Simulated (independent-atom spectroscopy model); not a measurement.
## Neutron scattering length density of Al₈C₃N₄

Material: Al₈C₃N₄, density 3.119 g/cm³ (from a cell in the Crystallography Open Database). Computed from tabulated neutron scattering lengths and cross sections; absorption goes as the wavelength, and magnetic scattering is left out.

Input settings:

```yaml
task: "neutron"
elements: ["Al", "C", "N"]
counts: [8, 3, 4]
density: 3.119   # g/cm^3
wavelength: 6.0   # A
hydrogen: "none present"
```

Wavelength 6 Å.

```
Scattering length density                                : 5.19 × 10⁻⁶ Å⁻²
Critical q                                               : 0.0161 Å⁻¹
Absorption coefficient                                   : 0.193 cm⁻¹
Incoherent coefficient                                   : 0.0126 cm⁻¹
N × coherent cross section (no crystal structure)        : 0.443 cm⁻¹
1/e length, absorption and incoherent                    : 48.7 mm
X-ray scattering length density at Cu Kα (rₑNΣf₁, Henke) : 26.1 × 10⁻⁶ Å⁻²
```
